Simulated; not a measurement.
**How much do the gradients of MoS2 depend on the method?**

Cell: an entry of the Crystallography Open Database (COD) whose atoms were relaxed with PBE, the cell held.

Space group P6_3/mmc (No. 194); a = 3.1400, c = 12.5300 Å, γ = 120.00°.

```
site  Wyckoff  site symmetry       x       y       z
  Mo       2c           -6m2  0.3333  0.6667  0.2500
   S       4f            3m.  0.3333  0.6667  0.6245
```

One atom of each set is listed.

First run. Method: Kohn–Sham DFT, PBE, plane waves and PAW, scalar-relativistic, collinear spin, 420 eV cutoff, Γ-centred 16×16×4 k-points, Fermi–Dirac smearing 0.02 eV. Start moments as typed (μB): 2 on each Mo, none on the rest.

| site | V_zz (10²¹ V/m²) | η |
| --- | --- | --- |
| Mo | -7.15 | 0.00 |
| S | -5.18 | 0.00 |

Second run. The same atoms and settings, except that the functional is r2SCAN and the cutoff is 500 eV.

(1) What does the second run give?

## Answers

(1) 

| site | V_zz | η | change of V_zz |
| --- | --- | --- | --- |
| Mo | -7.27 | 0.00 | -0.12 |
| S | -5.23 | 0.00 | -0.05 |

The largest change of V_zz is on Mo, from -7.15 to -7.27. In per cent, |V_zz| changes by +2 on Mo, +1 on S (all sites that start above 0.5).

Without spin–orbit coupling (the program notes it for Mo) the gradients can shift by some per cent, and by up to a factor of two, as the program warns. The start moments die out, and the run ends without spin.
For the second run: The program didn't check the stability of this electronic state in full, so a lower one may lie near.

Cost: of two timed runs behind this (inputs of 6 atoms), the shorter needed 40 s of wall time and the longer 47 s, on one thread of AMD EPYC 9R45 (Zen 5). Launch command: `dft run input.yaml --threads 1 --pin off --max-ram 3072MiB --backend cpu --events-out ev --progress --plain --runs-dir out`. The hosts were shared, and the program was a development build.
